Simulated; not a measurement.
AgLaO2, ordered on the rocksalt lattice (R-3m) with 4 atoms a cell, relaxed with r2SCAN, was run under altered settings. All numbers are computed, without spin polarisation but where a row says otherwise.

```xyz
4
Lattice="1.8679 1.0784 5.2037 -1.8679 1.0784 5.2037 0.0000 -2.1569 5.2037" Properties=species:S:1:pos:R:3 pbc="T T T"
Ag    1.8679    1.0784    5.2037
La    0.0000    0.0000    7.8056
O     0.0000    0.0000    3.7492
O     0.0000    0.0000   11.8619
```

The base run's other keys:
```yaml
kpoints:
  mp_grid: { grid: [4, 4, 4] }
hamiltonian:
  xc: hse06
scf:
  occupations: { method: fixed }
  n_extra_bands: 5
```

It takes 19 iterations with 1235 plane waves at 420 eV and 13 k points, and leaves a mean stress of -0.19 GPa. The gap over this mesh is 2.987 eV. It ran on 4 threads of Arm Neoverse N1, with other jobs on the host.

Outcomes, with energy and stress as changes against the base:
```tsv
setting	outcome	ΔF (meV/atom)	Δ mean stress (GPa)	gap on the mesh (eV)	iterations	wall time
hamiltonian.xc: hf	converged	–	+8.9	11.130	27	38 s
PBE hybrid, exx coeff 0.2, omega 0.5 1/Å	converged	–	+0.9	2.207	19	32 s
scf.n_extra_bands: 0	converged	0.0	0.0	2.987	22	31 s
```
A dash marks a value that wasn't obtained or can't be compared. Stress is positive in compression. The base took 32 s.

- hamiltonian.xc: hf. The mean stress moves by +8.9 GPa and the gap on the mesh by +8.144 eV (to 11.130). It's another functional on the same cell, so totals aren't comparable.
- PBE hybrid, exx coeff 0.2, omega 0.5 1/Å. That is 20 % exact exchange, screened with ω = 0.5 1/Å, against HSE06's 25 % screened at 0.208 1/Å. The mean stress moves by +0.9 GPa and the gap on the mesh by -0.779 eV (to 2.207). Totals of different functionals aren't comparable.

Within 1 meV an atom, 0.1 GPa and 0.005 eV of the base stay: scf.n_extra_bands: 0.

Spin-orbit coupling is left out.

The program warns that its thresholds are loose for a hybrid's stress.

The meshes of the hybrids are coarse, so their gaps aren't converged to the digits shown.
